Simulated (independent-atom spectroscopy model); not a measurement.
## Microprobe k-ratios of LaAs₂Ru₂

Material: LaAs₂Ru₂, density 8.536 g/cm³ (from a DFT-relaxed cell). Simulated microprobe data: single-scattering Monte Carlo (8000 tracks, Dirac elastic cross sections, Joy-Luo stopping), k-ratios against notional pure-element standards, absorption on the way out, no fluorescence or Coster-Kronig feeding. H to Be give no line.

Beam 15 keV at normal incidence, take-off angle 40°.

| line | mass share (%) | k-ratio | k / mass fraction | escaping fraction | mean depth (nm) |
| --- | --- | --- | --- | --- | --- |
| La Lα | 28.3 | 0.253 | 0.89 | 0.90 | 170 |
| As Lα | 30.5 | 0.195 | 0.64 | 0.45 | 210 |
| Ru Lα | 41.2 | 0.370 | 0.90 | 0.76 | 190 |

Run: 0.64 s of CPU time on 1 thread of Intel(R) Xeon(R) Processor @ 2.60GHz (shared host), peak memory 0.87 GiB. The time includes the standards where they had not yet been cached.
